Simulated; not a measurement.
Input file for the program:

Input:
```yaml
crystal:
  lattice:
    - [0.0, 4.8769990056, 4.8769990056]
    - [4.8769990056, 0.0, 4.8769990056]
    - [4.8769990056, 4.8769990056, 0.0]
  atoms:
    - { symbol: Cs, position: [0.5, 0.5, 0.5] }
    - { symbol: Cs, position: [0.75, 0.75, 0.75] }
    - { symbol: Bi, position: [0.625, 0.125, 0.125] }
    - { symbol: Bi, position: [0.125, 0.125, 0.625] }
    - { symbol: Bi, position: [0.125, 0.625, 0.125] }
    - { symbol: Bi, position: [0.125, 0.125, 0.125] }
kpoints:
  mp_grid: { grid: [7, 7, 7] }
hamiltonian:
  xc: r2scan
  pseudopotentials: { kind: paw }
scf:
  occupations: { method: gaussian, width: 0.1 }
relax:
  f_tol: 0.01
  max_steps: 60
  cell: { stress_tol: 0.004 }
output: { eigenvalues: true }
```

Output (shortened):

```
Pseudopotential: Cs, paw, valence charge 9
Pseudopotential: Bi, paw, valence charge 15
Functional definition: r2SCAN
Crystal: 6 atoms, lattice volume = 232.000 Å³
Basis set: ecut = 500 eV, 5961 PW (Γ), exchange–correlation on 216×216×216 points (64 copies of the dense FFT grid, shifted against one another)
Bands: 47, of which v1, the nominal top of the filled ones, is band 39 counted from 1 (38 counted from 0)
Symmetry: 48 space group operations
Space group: Fd-3m (ITA 227), of the structure as read, at distance tolerance 6.1e-5 Å
k-points: 20 of 343
SCF iter   1: F=—  HF=-61018.134184 eV  |F-HF|=—  |Δ(HF+E_count)|=         —  Δρ=2.89e-3  dr2=2.31e-2  dr2_τ=1.94e-3  ethr=1.77e-3  ⟨swp⟩=9.7  Hψ=4093  notcnv=0
preconditioner: auto → Kerker (q_TF=auto, 2.275 Å⁻¹)
SCF iter   2: F=—  HF=-61018.175043 eV  |F-HF|=—  |Δ(HF+E_count)|=   4.09e-2  Δρ=1.69e-3  dr2=1.09e-2  dr2_τ=3.03e-4  ethr=2.97e-5  ⟨swp⟩=2.0  Hψ=1557  notcnv=0  defer=41
SCF iter   3: F=—  HF=-61018.175165 eV  |F-HF|=—  |Δ(HF+E_count)|=   1.22e-4  Δρ=4.63e-4  dr2=2.40e-3  dr2_τ=2.76e-5  ethr=1.40e-5  ⟨swp⟩=2.0  Hψ=1231  notcnv=0  defer=41
SCF iter   4: F=—  HF=-61018.174602 eV  |F-HF|=—  |Δ(HF+E_count)|=   5.63e-4  Δρ=1.97e-4  dr2=3.52e-4  dr2_τ=3.06e-6  ethr=3.08e-6  ⟨swp⟩=2.0  Hψ=1245  notcnv=0  defer=41
SCF iter   5: F=—  HF=-61018.174539 eV  |F-HF|=—  |Δ(HF+E_count)|=   6.30e-5  Δρ=6.12e-5  dr2=1.23e-5  dr2_τ=2.37e-7  ethr=4.51e-7  ⟨swp⟩=2.0  Hψ=1405  notcnv=0  defer=41
SCF iter   6: F=—  HF=-61018.174516 eV  |F-HF|=—  |Δ(HF+E_count)|=   2.39e-5  Δρ=1.94e-5  dr2=1.18e-6  dr2_τ=1.69e-8  ethr=1.57e-8  ⟨swp⟩=2.0  Hψ=1532  notcnv=0  defer=41
SCF iter   7: F=-61018.174517 eV  HF=-61018.174517 eV  |F-HF|=4.01e-8  |Δ(HF+E_count)|=   1.26e-6  Δρ=4.05e-6  dr2=4.20e-8  dr2_τ=4.34e-9  ethr=1.28e-10  ⟨swp⟩=10.9  Hψ=6052  notcnv=0
SCF 1 converged in 7 iterations: F = -61018.174517 eV  dr2 = 4.20e-8
relax step   1: F+E_penalty+E_count = -61018.17451683 eV  Δ(F+E_penalty+E_count) = +0.000e0 eV  max|allowed force component| = 8.481e-18 eV/Å  Δτ_max = 0.0000 Å  P = +0.292 GPa  Ω = 232.000 Å³  (7 SCF iters, dr2 threshold 1.00e-7 eV, accepted)
Crystal: 6 atoms, lattice volume = 233.939 Å³
iter 1 solved again at ethr=8.27e-8 eV; its pass at ethr=3.10e-3 eV (dr2=6.45e-5 eV) is discarded
SCF iter   1: F=—  HF=-61018.171102 eV  |F-HF|=—  |Δ(HF+E_count)|=         —  Δρ=1.14e-4  dr2=9.32e-5  dr2_τ=1.76e-3  ethr=8.27e-8  ⟨swp⟩=3.4  Hψ=5177  notcnv=0
preconditioner: auto → Kerker (q_TF=auto, 2.272 Å⁻¹)
SCF iter   2: F=—  HF=-61018.176372 eV  |F-HF|=—  |Δ(HF+E_count)|=   5.27e-3  Δρ=1.22e-4  dr2=1.54e-4  dr2_τ=3.49e-7  ethr=8.27e-8  ⟨swp⟩=2.5  Hψ=1757  notcnv=0
SCF iter   3: F=—  HF=-61018.176355 eV  |F-HF|=—  |Δ(HF+E_count)|=   1.67e-5  Δρ=9.34e-5  dr2=9.82e-5  dr2_τ=1.60e-7  ethr=8.27e-8  ⟨swp⟩=1.0  Hψ=940  notcnv=0
SCF iter   4: F=—  HF=-61018.176335 eV  |F-HF|=—  |Δ(HF+E_count)|=   2.04e-5  Δρ=4.80e-5  dr2=2.61e-5  dr2_τ=1.02e-7  ethr=8.27e-8  ⟨swp⟩=2.0  Hψ=1071  notcnv=0
SCF iter   5: F=—  HF=-61018.176330 eV  |F-HF|=—  |Δ(HF+E_count)|=   4.77e-6  Δρ=3.13e-5  dr2=8.25e-6  dr2_τ=6.30e-8  ethr=3.34e-8  ⟨swp⟩=2.0  Hψ=1034  notcnv=0
SCF iter   6: F=—  HF=-61018.176329 eV  |F-HF|=—  |Δ(HF+E_count)|=   7.04e-7  Δρ=1.85e-5  dr2=2.18e-6  dr2_τ=1.73e-8  ethr=1.06e-8  ⟨swp⟩=2.0  Hψ=1083  notcnv=0
SCF iter   7: F=—  HF=-61018.176329 eV  |F-HF|=—  |Δ(HF+E_count)|=   4.00e-8  Δρ=8.81e-6  dr2=4.81e-7  dr2_τ=3.86e-9  ethr=2.80e-9  ⟨swp⟩=2.0  Hψ=1273  notcnv=0
SCF iter   8: F=-61018.176329 eV  HF=-61018.176330 eV  |F-HF|=2.57e-8  |Δ(HF+E_count)|=   1.03e-8  Δρ=3.41e-6  dr2=7.17e-8  dr2_τ=6.45e-10  ethr=2.73e-10  ⟨swp⟩=6.7  Hψ=3586  notcnv=0
SCF 2 converged in 8 iterations: F = -61018.176329 eV  dr2 = 7.17e-8
relax step   2: F+E_penalty+E_count = -61018.17632948 eV  Δ(F+E_penalty+E_count) = -1.813e-3 eV  max|allowed force component| = 1.581e-17 eV/Å  Δτ_max = 0.0000 Å  P = +0.040 GPa  Ω = 233.939 Å³  energy of the carried Pulay correction = -1.833e-4 eV  (8 SCF …
Crystal: 6 atoms, lattice volume = 234.247 Å³
iter 1 solved again at ethr=6.80e-9 eV; its pass at ethr=3.10e-3 eV (dr2=5.30e-6 eV) is discarded
SCF iter   1: F=—  HF=-61018.176210 eV  |F-HF|=—  |Δ(HF+E_count)|=         —  Δρ=1.94e-5  dr2=3.16e-6  dr2_τ=4.39e-5  ethr=6.80e-9  ⟨swp⟩=3.0  Hψ=4820  notcnv=0
preconditioner: auto → Kerker (q_TF=auto, 2.271 Å⁻¹)
SCF iter   2: F=—  HF=-61018.176341 eV  |F-HF|=—  |Δ(HF+E_count)|=   1.31e-4  Δρ=2.12e-5  dr2=4.60e-6  dr2_τ=9.67e-9  ethr=4.05e-9  ⟨swp⟩=2.0  Hψ=1729  notcnv=0
SCF iter   3: F=—  HF=-61018.176340 eV  |F-HF|=—  |Δ(HF+E_count)|=   4.01e-7  Δρ=1.74e-5  dr2=3.26e-6  dr2_τ=5.77e-9  ethr=4.05e-9  ⟨swp⟩=1.0  Hψ=940  notcnv=0
SCF iter   4: F=—  HF=-61018.176340 eV  |F-HF|=—  |Δ(HF+E_count)|=   6.53e-7  Δρ=1.06e-5  dr2=1.10e-6  dr2_τ=5.45e-9  ethr=4.05e-9  ⟨swp⟩=2.0  Hψ=1026  notcnv=0
SCF iter   5: F=—  HF=-61018.176340 eV  |F-HF|=—  |Δ(HF+E_count)|=   1.61e-7  Δρ=8.44e-6  dr2=5.33e-7  dr2_τ=4.44e-9  ethr=1.41e-9  ⟨swp⟩=1.0  Hψ=940  notcnv=0
SCF iter   6: F=—  HF=-61018.176340 eV  |F-HF|=—  |Δ(HF+E_count)|=   2.83e-8  Δρ=6.21e-6  dr2=2.34e-7  dr2_τ=1.97e-9  ethr=6.84e-10  ⟨swp⟩=2.0  Hψ=988  notcnv=0
SCF iter   7: F=—  HF=-61018.176340 eV  |F-HF|=—  |Δ(HF+E_count)|=   7.84e-9  Δρ=3.54e-6  dr2=7.74e-8  dr2_τ=6.68e-10  ethr=3.00e-10  ⟨swp⟩=2.0  Hψ=1069  notcnv=0
SCF iter   8: F=—  HF=-61018.176340 eV  |F-HF|=—  |Δ(HF+E_count)|=  9.31e-10  Δρ=1.06e-6  dr2=6.62e-9  dr2_τ=7.28e-11  ethr=9.93e-11  ⟨swp⟩=2.0  Hψ=1275  notcnv=0
SCF iter   9: F=-61018.176340 eV  HF=-61018.176340 eV  |F-HF|=1.31e-10  |Δ(HF+E_count)|=  1.75e-10  Δρ=2.79e-7  dr2=5.03e-10  dr2_τ=3.17e-12  ethr=5.06e-12  ⟨swp⟩=5.0  Hψ=3118  notcnv=0
SCF 3 converged in 9 iterations: F = -61018.176340 eV  dr2 = 5.03e-10
relax step   3: F+E_penalty+E_count = -61018.17633960 eV  Δ(F+E_penalty+E_count) = -1.013e-5 eV  max|allowed force component| = 5.204e-18 eV/Å  Δτ_max = 0.0000 Å  P = +0.001 GPa  Ω = 234.247 Å³  energy of the carried Pulay correction = -2.124e-4 eV  (9 SCF …
Crystal: 6 atoms, lattice volume = 234.247 Å³
iter 1 solved again at ethr=1.70e-7 eV; its pass at ethr=3.10e-3 eV (dr2=1.33e-4 eV) is discarded
SCF iter   1: F=—  HF=-61018.176020 eV  |F-HF|=—  |Δ(HF+E_count)|=         —  Δρ=1.26e-4  dr2=6.87e-7  dr2_τ=1.89e-7  ethr=1.70e-7  ⟨swp⟩=4.0  Hψ=6870  notcnv=0
preconditioner: auto → Kerker (q_TF=auto, 2.271 Å⁻¹)
SCF iter   2: F=—  HF=-61018.176455 eV  |F-HF|=—  |Δ(HF+E_count)|=   4.35e-4  Δρ=6.37e-5  dr2=1.74e-7  dr2_τ=2.69e-6  ethr=8.81e-10  ⟨swp⟩=2.4  Hψ=1789  notcnv=0
SCF iter   3: F=—  HF=-61018.176567 eV  |F-HF|=—  |Δ(HF+E_count)|=   1.12e-4  Δρ=1.38e-6  dr2=3.56e-9  dr2_τ=2.93e-10  ethr=2.23e-10  ⟨swp⟩=2.0  Hψ=1729  notcnv=0
SCF iter   4: F=—  HF=-61018.176567 eV  |F-HF|=—  |Δ(HF+E_count)|=   1.24e-8  Δρ=6.13e-7  dr2=9.71e-10  dr2_τ=3.20e-11  ethr=4.57e-12  ⟨swp⟩=2.0  Hψ=1325  notcnv=0
SCF iter   5: F=—  HF=-61018.176567 eV  |F-HF|=—  |Δ(HF+E_count)|=   2.34e-9  Δρ=1.57e-7  dr2=9.17e-11  dr2_τ=5.31e-12  ethr=1.24e-12  ⟨swp⟩=2.0  Hψ=1325  notcnv=0
SCF iter   6: F=—  HF=-61018.176567 eV  |F-HF|=—  |Δ(HF+E_count)|=  3.57e-10  Δρ=5.05e-8  dr2=7.95e-12  dr2_τ=3.76e-13  ethr=1.18e-13 (applied; sched 1.00e-12)  ⟨swp⟩=2.0  Hψ=1321  notcnv=0
SCF iter   7: F=—  HF=-61018.176567 eV  |F-HF|=—  |Δ(HF+E_count)|=  7.28e-12  Δρ=1.37e-8  dr2=4.42e-13  dr2_τ=2.76e-14  ethr=1.02e-14 (applied; sched 1.00e-12)  ⟨swp⟩=2.0  Hψ=1325  notcnv=0
SCF iter   8: F=-61018.176567 eV  HF=-61018.176567 eV  |F-HF|=5.09e-11  |Δ(HF+E_count)|=  7.28e-12  Δρ=3.37e-9  dr2=4.50e-14  dr2_τ=1.97e-15  ethr=1.00e-12  ⟨swp⟩=6.7  Hψ=4201  notcnv=0
SCF 4 converged in 8 iterations: F = -61018.176567 eV  dr2 = 4.50e-14
relax step   4: F+E_penalty+E_count = -61018.17656710 eV  Δ(F+E_penalty+E_count) = -2.275e-4 eV  max|allowed force component| = 6.939e-18 eV/Å  Δτ_max = 0.0000 Å  P = +0.002 GPa  Ω = 234.247 Å³  stress off target by 1.78e-3 GPa  SCF on the basis re-selected …
basis re-selected at this cell: Δ(F+E_penalty+E_count) = -2.275e-4 eV, ΔP = +0.001 GPa vs the last step
the relaxation is at rest under the 48 symmetry operations that the run kept from its start: a minimum is not shown …
SCF converged after 8 iterations
Free energy (F): -61018.176567 eV
Harris-Foulkes:  -61018.176567 eV  (|F-HF|=5.09e-11)
Internal energy: -61018.137681 eV  (E = F + TS)
E sigma→0 (E₀):  -61018.157124 eV
Entropy (-TS):   -0.038886 eV (-6.481 meV/atom)
Fermi energy:    8.420524 eV
--- Per-component energies (eV) ---
  E_band       = -588.587147
  E_kinetic    = 1491.109742
  E_local      = -7333.502220  (includes V_loc(G=0)·N_el)
  E_nonlocal   = 2300.745111
  E_hartree    = 2510.239600
  E_xc         = -887.514278
  E_vxc        = -900.568190  (∫ρ·V_xc dr)
  E_paw        = -52942.180790  (= ΣΔE_a)
  E_vpaw       = -1223.794562  (= ΣTr[D̂ρ^β])
  E_aug_tail   = -0.001090  (compensation charges beyond the density's cutoff)
  E_vtau       = 56.944867  (kinetic-family band-sum trace: ∫τ·v_τ [+ j·A + Jᵃ·Aᵃ] dr)
  E_ewald      = -6160.635704
  E_core_change = 3.601947  (= ΣΔE_core)
  E_smearing   = -0.038886  (= −TS)
  E_closure    =  0.000000  (closes the sum)
  Σ components = -61018.176567   (vs F -61018.176567, Δ=0.00e0)
  [band-id]    e_kinetic+e_local+e_nonlocal+2·e_hartree+e_vxc+e_vpaw+e_augmentation_tail+e_vtau = -588.587140   (vs E_band -588.587147, Δ=6.85e-6)
--- Forces (eV/Å), atoms counted from 1 ---
  atom   1  Cs     0.00000000     0.00000000     0.00000000
  atom   2  Cs     0.00000000     0.00000000     0.00000000
  atom   3  Bi     0.00000000     0.00000000     0.00000000
  atom   4  Bi     0.00000000     0.00000000     0.00000000
  atom   5  Bi     0.00000000     0.00000000     0.00000000
  atom   6  Bi     0.00000000     0.00000000     0.00000000
  max |Σ_I F_I| component: 4.63e-18 eV/Å
--- Stress (GPa, compression-positive) ---
        0.001779       0.000000       0.000000
        0.000000       0.001779       0.000000
        0.000000       0.000000       0.001779
  P = ⅓ Tr σ = 0.0018 GPa (0.018 kbar)
--- Band table (eV; the first three rows and the last of 20) ---
  k-point 0: bands = ["-14.9848", "-14.9123", "-14.9123", "-14.9123", "-14.8994", "-14.8994", "-14.7832", "-14.7832", "-14.7832", "-14.7636", "-14.7636", "-14.7636", "-14.7444", "-14.7444", "-14.7444", "-14.7295", "-14.7295", "-14.6784", "-14.6784", …
  k-point 1: bands = ["-14.9782", "-14.9100", "-14.9083", "-14.9083", "-14.8936", "-14.8936", "-14.7905", "-14.7833", "-14.7833", "-14.7661", "-14.7624", "-14.7624", "-14.7473", "-14.7473", "-14.7444", "-14.7305", "-14.7305", "-14.6857", "-14.6857", …
  k-point 2: bands = ["-14.9632", "-14.9046", "-14.9046", "-14.9010", "-14.8706", "-14.8706", "-14.8124", "-14.7856", "-14.7856", "-14.7708", "-14.7634", "-14.7634", "-14.7520", "-14.7520", "-14.7445", "-14.7323", "-14.7323", "-14.7034", "-14.7034", …
  k-point 19: bands = ["-14.9191", "-14.8952", "-14.8859", "-14.8835", "-14.8488", "-14.8429", "-14.8164", "-14.8156", "-14.7875", "-14.7853", "-14.7774", "-14.7646", "-14.7616", "-14.7549", "-14.7385", "-14.7378", "-14.7353", "-14.7291", "-14.7182", …
--- Relaxed structure (3 steps of the walk, 3 accepted, 1 SCFs on fresh bases) ---
  F+E_penalty+E_count = -61018.17656710 eV   max|allowed force component| = 6.939e-18 eV/Å   (the final SCF, on the basis selected at the relaxed cell)
  cell:  # Å, volume = 234.2469 Å³
    - [0.0, 4.892693138998755, 4.892693138998755]
    - [4.892693138998755, 0.0, 4.892693138998755]
    - [4.892693138998755, 4.892693138998755, 0.0]
  atoms:
    - { symbol: Cs, position: [0.5, 0.5, 0.5] }
    - { symbol: Cs, position: [0.75, 0.75, 0.75] }
    - { symbol: Bi, position: [0.6249999999999999, 0.125, 0.125] }
    - { symbol: Bi, position: [0.125, 0.125, 0.6249999999999999] }
    - { symbol: Bi, position: [0.125, 0.6249999999999999, 0.125] }
    - { symbol: Bi, position: [0.125, 0.125, 0.125] }
```

Cost: roughly 110 core-seconds on shared cores.

The workflow started from a Materials Project entry (that database holds measured and hypothetical structures alike); the Crystallography Open Database copy checked does not list it. Its standing as an ambient phase is unchecked. Symmetry was held in the r²SCAN relaxation; whether a distortion lowers the energy is not shown. Spin–orbit coupling is left out wherever it is not named.

Potentials: the later of the program's two PAW sets.

The program is a plane-wave DFT code.
